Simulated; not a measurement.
The relaxed structure here is a generated cell of ZnCu: the first start was made by placing the elements on the sites of a structure type, and the end was not matched to a known phase here, so it may be hypothetical. Known forms of ZnCu include space group No. 221.

A relaxed cell of ZnCu (Immm (No. 71)), relaxed on a k-mesh at least as fine as the one used below. The numbers are results of PBE (plane waves to 420 eV, PAW, scalar-relativistic), not measurements. Γ-centred k-mesh 10×14×7 on the run's cell (coarser than for final values), Fermi–Dirac smearing 0.05 eV.

```xyz
4
Lattice="-1.2853 2.1822 2.5760 1.2853 -2.1822 2.5760 2.5707 4.3644 -5.1519" Properties=species:S:1:pos:R:3 pbc="T T T"
Cu     0.0000     0.0000     0.0000
Cu     1.2853     2.1822    -2.5760
Zn     0.0000     0.0000     2.5760
Zn     1.2853     2.1822     0.0000
```

The atoms are displaced by (Å):

```
atom      ux      uy      uz
----  ------  ------  ------
Cu1   -0.001  -0.015  -0.021
Cu2   -0.076  -0.160  -0.162
Zn3   -0.001  -0.015  -0.072
Zn4    0.061   0.044  -0.118
```

Task: What forces (eV/Å) and pressure result?

Result: 
```
atom     Fx     Fy     Fz
----  -----  -----  -----
Cu1   -0.06   0.30  -0.07
Cu2    0.34   0.95   0.03
Zn3   -0.11  -0.67   0.24
Zn4   -0.17  -0.59  -0.21
```

Pressure +0.9 GPa.

The undisplaced cell is probably no minimum: from this displacement the run went on to I4₁/amd (No. 141), 0.21 eV/atom below it.

No spin polarisation in the result.
